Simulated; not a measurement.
AcAs in the zincblende structure

Method: r²SCAN, scalar-relativistic; no spin polarisation; PAW, 600 eV, Γ-centred 6×6×6 mesh, 0.05 eV Gaussian smearing. The datasets are the program's generated set soft_2.

```
Ac As
1.0
     0.00000    3.52156    3.52156
     3.52156    0.00000    3.52156
     3.52156    3.52156    0.00000
Ac As
1 1
Direct
  0.00000 0.00000 0.00000
  0.25000 0.25000 0.25000
```

The structure was built from a prototype; whether the compound forms in it isn't claimed.

Cell and atoms are those of this level's equilibrium.

The cell has space group F-43m (read at 0.01 Å). In it the stress is 0.03, 0.03, 0.03, 0.00, 0.00, 0.00 GPa and the largest force component 0.000 eV/Å. Each change below starts from this cell, without further relaxation. Stress is in GPa, positive in compression, in the order xx, yy, zz, yz, xz, xy; energies are counted from the cell above.

Task: One atom was moved along a Cartesian axis, and these forces appeared. Which atom, and about how far?
```
atom  Fx (eV/Å)     Fy      Fz
 Ac1      0.000  0.000   1.016
 As2      0.000  0.000  -1.016
```

Result: Atom 2 (As) is moved by 0.20 Å along z; the energy changes by 101.9 meV per cell. Moving the other atom the opposite way is the same thing.

Task: What stress follows from an engineering strain of 1 % in xz, atoms carried along?

Result: 0.04, 0.04, 0.04, 0.00, -0.28, 0.00 GPa; the energy changes by 0.8 meV per cell.
| atom | Fx (eV/Å) | Fy | Fz |
| --- | --- | --- | --- |
| Ac1 | 0.000 | 0.075 | 0.000 |
| As2 | 0.000 | -0.075 | 0.000 |
The change of the stress over the strain gives a clamped-atom stiffness of about 28 GPa for this component.

Task: All atoms and the cell are disturbed at random:
```xyz
2
Lattice="-0.0374 3.5103 3.5252 3.5367 -0.0453 3.5331 3.5079 3.4896 -0.0166" Properties=species:S:1:pos:R:3 pbc="T T T"
Ac    0.0238   -0.0102   -0.0172
As    1.7280    1.7489    1.7777
```
Give the energy change, the stress and the forces.

Result: 11.1 meV per cell; stress -0.36, -0.31, -0.34, 0.80, -0.19, 0.05 GPa. The gap on the mesh goes from 1.49 eV to 1.47 eV.
```
atom  Fx (eV/Å)      Fy      Fz
 Ac1     -0.288   0.089   0.050
 As2      0.288  -0.089  -0.050
```

Kohn–Sham gaps of semilocal functionals lie under measured ones, often by a third or more. No spin–orbit coupling, a notable omission for heavy elements.

Time and hardware: 4 timed runs behind this (r2SCAN single point; inputs of 2 atoms) needed 14 to 30 s of wall time each, on 2 threads of Arm Neoverse V2. Launch command: `dft run input.yaml --threads 2 --pin off --max-ram 3072MiB --backend cpu --events-out ev --progress --plain --runs-dir out`. The hosts were shared, and the program was a development build.
